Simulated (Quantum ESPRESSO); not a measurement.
Simulation results for Si$_{3}$Ge$_{4}$N (made-up cell), Ga$_{4}$N$_{3}$O (made-up cell)

Computed with Quantum ESPRESSO 7.5. Calculation on a made-up crystal cell, not a measurement: periodic Kohn-Sham density functional theory in plane waves with PseudoDojo standard norm-conserving scalar-relativistic pseudopotentials, each functional with its own files (v0.5 for PBE, v0.4.1 for LDA and PBEsol), no spin polarisation, no spin-orbit coupling, atoms not relaxed, stress positive in tension, energies less a fixed whole-eV offset for each atom's element; levels are Kohn-Sham levels at fractions of this cell's reciprocal vectors, counted from the reference band (half the neutral cell's valence electrons, rounded up) at Gamma; error bars cover cutoff and k-mesh only, not smearing or the files; added strain carries the atoms with the cell, and shear is the tensor component; each bar is the largest change over components, and at least 0.002 eV, 0.002 eV per angstrom or 0.02 GPa; energies are for the whole cell, and the offsets were chosen from early runs and are not element reference energies.

Settings shared by all entries: functional pbe; cutoff 1143 eV; fermi dirac smearing 0.1 eV; scf tolerance 1e-07 eV; electrons removed 0.

(1) Si$_{3}$Ge$_{4}$N (made-up cell)

```cif
# cell vector a (Å): 5.7953 -0.0156 -0.0653
# cell vector b (Å): -0.0156 5.7549 -0.0010
# cell vector c (Å): -0.0653 -0.0010 5.7218
data_Si3Ge4N
_symmetry_space_group_name_H-M 'P 1'
_symmetry_Int_Tables_number 1
_cell_length_a 5.7957
_cell_length_b 5.7549
_cell_length_c 5.7222
_cell_angle_alpha 90.018
_cell_angle_beta 91.299
_cell_angle_gamma 90.309
_cell_volume 190.80
loop_
_atom_site_label
_atom_site_type_symbol
_atom_site_fract_x
_atom_site_fract_y
_atom_site_fract_z
_atom_site_occupancy
Si1 Si 0.99434 0.01727 0.98543 1
Ge1 Ge 0.99879 0.51526 0.51217 1
Si2 Si 0.52027 0.99592 0.50033 1
Ge2 Ge 0.49986 0.48868 0.00289 1
Ge3 Ge 0.25220 0.24784 0.24687 1
Ge4 Ge 0.24940 0.74794 0.75033 1
N1 N 0.75335 0.24456 0.75646 1
Si3 Si 0.74054 0.75968 0.25293 1
```

- lattice type: zincblende/diamond
- k mesh: 6 x 6 x 6, shifted by half a step
- pressure: -8.833 GPa
- stress xx: 9.367 GPa
- stress yy: 8.727 GPa
- stress zz: 8.405 GPa
- stress yz: -1.052 GPa
- stress xz: -0.5395 GPa
- stress xy: -1.293 GPa
- fermi level: 0.3811 eV
- reference band: 37
- error bar stress: 0.05047 GPa
- error bar force: 0.009465 eV/Å
- error bar next band up: 0.002 eV
- error bar fermi level: 0.002 eV
- error bars from: tighter rerun of a related cell

Atoms:
```
atoms element  atom site
           Si          1
           Ge          2
           Si          3
           Ge          4
           Ge          5
           Ge          6
            N          7
           Si          8
```

Forces:
```
site  x (eV/Å)  y (eV/Å)  z (eV/Å)
   1     -1.34    0.2384   -0.5316
   2    -1.038    -1.419   -0.6511
   3   -0.1382     1.008     1.049
   4    0.9971  -0.04582   -0.5953
   5   -0.2646   -0.2754    0.7409
   6    0.7013     1.152    0.4853
   7    0.2812   -0.6403   0.09097
   8    0.8008  -0.01769   -0.5877
```

Levels:
```
level k point  next band up (eV)
        Gamma              1.082
(1/2,1/2,1/2)             0.6966
   (0.15,0,0)              1.302
   (0,0.15,0)              1.322
   (0,0,0.15)               1.31
```

(2) Ga$_{4}$N$_{3}$O (made-up cell)

```cif
# cell vector a (Å): 3.1735 0.0000 0.0000
# cell vector b (Å): 0.0000 5.4967 0.0000
# cell vector c (Å): 0.0000 0.0000 5.1823
data_Ga4N3O
_symmetry_space_group_name_H-M 'P 1'
_symmetry_Int_Tables_number 1
_cell_length_a 3.1735
_cell_length_b 5.4967
_cell_length_c 5.1823
_cell_angle_alpha 90.000
_cell_angle_beta 90.000
_cell_angle_gamma 90.000
_cell_volume 90.40
loop_
_atom_site_label
_atom_site_type_symbol
_atom_site_fract_x
_atom_site_fract_y
_atom_site_fract_z
_atom_site_occupancy
Ga1 Ga 0.01377 0.99420 0.99213 1
Ga2 Ga 0.48672 0.50419 0.98917 1
Ga3 Ga 0.50238 0.18486 0.50740 1
Ga4 Ga 0.99165 0.66982 0.49856 1
O1 O 0.99266 0.01208 0.38558 1
N1 N 0.48268 0.49177 0.37171 1
N2 N 0.49655 0.15971 0.87874 1
N3 N 0.99707 0.68115 0.86730 1
```

* lattice type: wurtzite
* k mesh: 8 x 6 x 6, shifted by half a step
* stress yy: ?

Atoms:
```
atoms element  atom site  atom energy offset (eV)
           Ga          1                    -2080
           Ga          2                    -2080
           Ga          3                    -2080
           Ga          4                    -2080
            O          5                     -452
            N          6                     -283
            N          7                     -283
            N          8                     -283
```

To be estimated
1. Ga$_{4}$N$_{3}$O (made-up cell) (entry 2): stress yy?
2. Give the table of levels values for Ga$_{4}$N$_{3}$O (made-up cell) (entry 2).

## Answers
1. -20.59 GPa
2. 
Levels:
```
level k point  next band up (eV)
        Gamma              2.888
(1/2,1/2,1/2)              3.277
   (0.15,0,0)              3.733
   (0,0.15,0)              3.219
   (0,0,0.15)              2.828
```

Further results for Ga$_{4}$N$_{3}$O (made-up cell) (entry 2):

- free energy less offsets: -1.146 eV
- smearing term minus ts: -0.05456 eV
- scf iterations: 12
- pressure: 16.85 GPa
- stress xx: -13.67 GPa
- stress zz: -16.3 GPa
- stress yz: -0.04275 GPa
- stress xz: 0.9417 GPa
- stress xy: 0.1818 GPa
- fermi level: 2.78 eV
- reference band: 37
- error bar energy: 0.008223 eV
- error bar stress: 0.02 GPa
- error bar force: 0.01724 eV/Å
- error bar next band up: 0.002 eV
- error bar fermi level: 0.0115 eV
- error bars from: tighter rerun of a related cell

Forces:
```
site  x (eV/Å)  y (eV/Å)  z (eV/Å)
   1   -0.8316     1.172    0.6813
   2    0.3917   -0.2901    0.5651
   3   -0.2725    -1.163    0.4241
   4   -0.2486   -0.5027   -0.6649
   5    0.2797   -0.2915   -0.5763
   6    0.3016     1.933   -0.6201
   7    0.7593     1.134   0.02972
   8   -0.3797    -1.991    0.1611
```
